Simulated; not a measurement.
RbCaI₃ (Cm) from a database structure, relaxed with r2SCAN, was run in a PAW code under altered settings. All numbers are computed, without spin polarisation but where a row says otherwise.

```yaml
crystal:
  lattice:
    - [4.36018, -4.35899, 0.01212]
    - [4.36018, 4.35899, 0.01212]
    - [0.01089, 0.00000, 6.18474]
  atoms:
    - { symbol: Rb, position: [0.00755, 0.00755, 0.05597] }
    - { symbol: Ca, position: [0.49989, 0.49989, 0.47712] }
    - { symbol: I, position: [0.50065, 0.99974, 0.46496] }
    - { symbol: I, position: [0.49731, 0.49731, 0.97485] }
    - { symbol: I, position: [0.99974, 0.50065, 0.46496] }
```

The base run's other keys:
```yaml
kpoints:
  mp_grid: { grid: [2, 2, 2] }
hamiltonian:
  xc: hse06
scf:
  occupations: { method: fixed }
  n_extra_bands: 5
```

It takes 13 iterations with 4617 plane waves at 420 eV and 6 k points, and leaves a mean stress of +0.27 GPa. The gap over this mesh is 4.467 eV. It ran on 4 threads of Intel(R) Xeon(R) Processor @ 2.50GHz (Skylake/Cascade Lake), on a shared host.

Outcomes, with energy and stress as changes against the base:

| setting | outcome | ΔF (meV/atom) | Δ mean stress (GPa) | gap on the mesh (eV) | iterations | wall time |
| --- | --- | --- | --- | --- | --- | --- |
| PBE hybrid, exx coeff 0.1, omega 0.1 1/Å | converged | – | +0.1 | 4.019 | 13 | 58 s |
| PBE hybrid, exx coeff -0.2, omega 0.5 1/Å | refused | – | – | – | – | 0.05 s |
| scf.mixing.ndim: 2 | converged | 0.0 | 0.0 | 4.467 | 13 | 70 s |

A dash marks a value that wasn't obtained or can't be compared. Stress is positive in compression. The base took 66 s. The base's mesh is coarse for a hybrid, so its own values aren't converged.

- PBE hybrid, exx coeff 0.1, omega 0.1 1/Å. That is 10 % exact exchange, screened with ω = 0.1 1/Å, against HSE06's 25 % screened at 0.208 1/Å. The mean stress moves by +0.1 GPa and the gap on the mesh by -0.448 eV (to 4.019). Totals of different functionals aren't comparable. The program warns that on this mesh the truncation of the exchange isn't bounded, so part of the change can be an error of the mesh.
- PBE hybrid, exx coeff -0.2, omega 0.5 1/Å. The program doesn't start. Error: invalid value for `hamiltonian.xc.exx.coeff`: must be finite and in (0, 1]; got -0.2

Within 1 meV an atom, 0.1 GPa and 0.005 eV of the base stay: scf.mixing.ndim: 2.

No spin-orbit coupling is included; it can move band edges with weight on the heavy atoms by tenths of an eV.

The program warns that its thresholds are loose for a hybrid's stress.

The meshes of the hybrids are coarse, so their gaps aren't converged to the digits shown.
